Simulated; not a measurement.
A generated cell, in the space group of a known form (sites not compared), of SrC₂: C2/c (No. 15), mS12; a = 7.041 Å, b = 4.454 Å, c = 7.718 Å, α = γ = 90.00°, β = 107.27°; Sr 4e (0.000, 0.180, 0.750); C 8f (0.278, 0.146, 0.556). Calculation: r2SCAN (plane waves to 500 eV, PAW, scalar-relativistic). Element references, the lowest calculated here: Sr (Fmmm, a slightly distorted fcc cell), C (R-3m).

**Question.** Give the formation energy of this C2/c form of SrC2 from the elements at the level r2SCAN.

**Answer.** -0.14 eV/atom.

A lower structure of this composition may exist.

Static energies, no anion corrections, no zero-point energy. Values are rounded to 0.01 eV/atom. Not shown to be the ambient phase of their composition (a lower form may be missing, and a cell relaxed within its start's symmetry can be a saddle point): SrC2 (C2/c). The compounds carry no spin polarisation.
